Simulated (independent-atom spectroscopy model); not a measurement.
## NbPd₂: neutron scattering length density

Material: NbPd₂, density 10.755 g/cm³ (from a DFT-relaxed cell). Calculated from tabulated bound coherent scattering lengths (real part) and cross sections, with absorption scaled as 1/v; nuclear scattering only.

Wavelength 4.75 Å.

| Item | Value |
| --- | --- |
| Scattering length density | 4.00 × 10⁻⁶ Å⁻² |
| Critical q | 0.0142 Å⁻¹ |
| Absorption coefficient | 0.837 cm⁻¹ |
| Incoherent coefficient | 0.00399 cm⁻¹ |
| N × coherent cross section (no crystal structure) | 0.318 cm⁻¹ |
| 1/e length, absorption and incoherent | 11.9 mm |
| X-ray scattering length density at Cu Kα (rₑNΣf₁, Henke) | 79.6 × 10⁻⁶ Å⁻² |
